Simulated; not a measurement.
Consider the following.

As:
```
As
1.0
   -1.65742     1.65742     1.65742
    1.65742    -1.65742     1.65742
    1.65742     1.65742    -1.65742
As
1
Direct
  0.00000   0.00000   0.00000
```

This is the PBEsol-relaxed structure.

### Question
All from the unnamed program at the PBEsol level (PAW), unless another level is named. Predict the electronic character.

### Answer
metallic (no gap).

### Question
What about the density of states at the Fermi level?

### Answer
0.52 states/eV per atom (mean over ±0.08 eV).

### Question
Predict the gap with spin–orbit coupling.

### Answer
none (metallic).

Space group Im-3m (bcc (W type)). A made-up cell: these elements were put on the sites of a structure type; neither database checked (COD, Materials Project) lists it. It is not the phase usual at ambient conditions (space group No. 166). Symmetry was held in the PBEsol relaxation; whether a distortion lowers the energy is not shown. Spin–orbit coupling is left out wherever it is not named.

Potentials: the earlier of the program's two PAW sets. The files were generated under PBE; for other functionals the program regenerates the frozen cores, and for LDA and PBEsol the local potential too.
